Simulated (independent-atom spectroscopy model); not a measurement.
# Angle-resolved photoemission from 0.39 nm Pt on GaN

Model calculation of the angle-resolved photoelectron peak ratio of a uniform film on a substrate, with effective attenuation lengths from TPP-2M inelastic mean free paths (nominal band gaps) corrected for elastic scattering by the single-scattering albedo, Dirac-Hartree-Slater cross sections, magic-angle geometry in the dipole approximation. Angles are from the surface normal. Film Pt (20.92 g/cm³) on GaN (6.15 g/cm³), photon energy 9251.7 eV, peaks Pt 3p3/2 (film) and Ga 2s (substrate).

Attenuation lengths: 4.43 nm for the film peak in the film, 5.24 nm for the substrate peak in the film and 9.61 nm in the substrate.

The ratio is R = R∞·[1 − exp(−d/(L_f cos θ))]/exp(−d/(L_s cos θ)), with L_f and L_s the first two lengths and R∞ = 3.225 the ratio of the bulk signals, which holds the third.

| emission angle (°) | film/substrate ratio |
| --- | --- |
| 0 | 0.293 |
| 10 | 0.297 |
| 20 | 0.312 |
| 30 | 0.339 |
| 40 | 0.386 |
| 45 | 0.419 |
| 50 | 0.463 |
| 55 | 0.522 |
